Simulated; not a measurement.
BP:
```cif
data_B3P3
_chemical_formula_sum 'B3 P3'
_space_group_name_H-M_alt 'P 1'
_space_group_IT_number 1
_cell_length_a 3.25972
_cell_length_b 3.25972
_cell_length_c 6.94023
_cell_angle_alpha 90.000
_cell_angle_beta 90.000
_cell_angle_gamma 120.000
loop_
_space_group_symop_operation_xyz
  'x, y, z'
loop_
_atom_site_label
_atom_site_type_symbol
_atom_site_fract_x
_atom_site_fract_y
_atom_site_fract_z
_atom_site_occupancy
B1 B 0.00000 0.50000 0.33333 1
B2 B 0.50000 0.50000 0.66667 1
B3 B 0.50000 0.00000 0.00000 1
P1 P 0.00000 0.50000 0.83333 1
P2 P 0.50000 0.50000 0.16667 1
P3 P 0.50000 0.00000 0.50000 1
```

Relaxed with PBEsol.

Question: Decompose the optical modes at the zone centre into irreducible representations, and say which are infrared and Raman allowed.

Answer: Point group 622: Γ_opt = A2 + 2B1 + 2B2 + 3E1 + 2E2. Infrared: A2, E1. Raman: E1, E2.

Question: Assign frequencies (DFPT, PBEsol (plane waves, PAW)).

Answer: B2 267, E1 276, B1 299, E2 425, B1 471, E1 584, E2 704, A2 722, E1 758, B2 774 cm⁻¹.

Subscripts of B labels follow the axes of the standard setting.

Space group P6_422. The start of the workflow was typed in or built on a structure type; neither database checked (COD, Materials Project) lists it. It is not the phase usual at ambient conditions (space group No. 216). The cell was relaxed with PBEsol under the symmetry of its start; of distortions, only those at the zone centre were tested. As this level gives no gap, phonon frequencies hold no LO–TO term and depend on the k-mesh and smearing (Fermi–Dirac, 0.1 eV here).

Potentials: the earlier of the program's two PAW sets. The files were generated under PBE; for other functionals the program regenerates the frozen cores, and for LDA and PBEsol the local potential too.
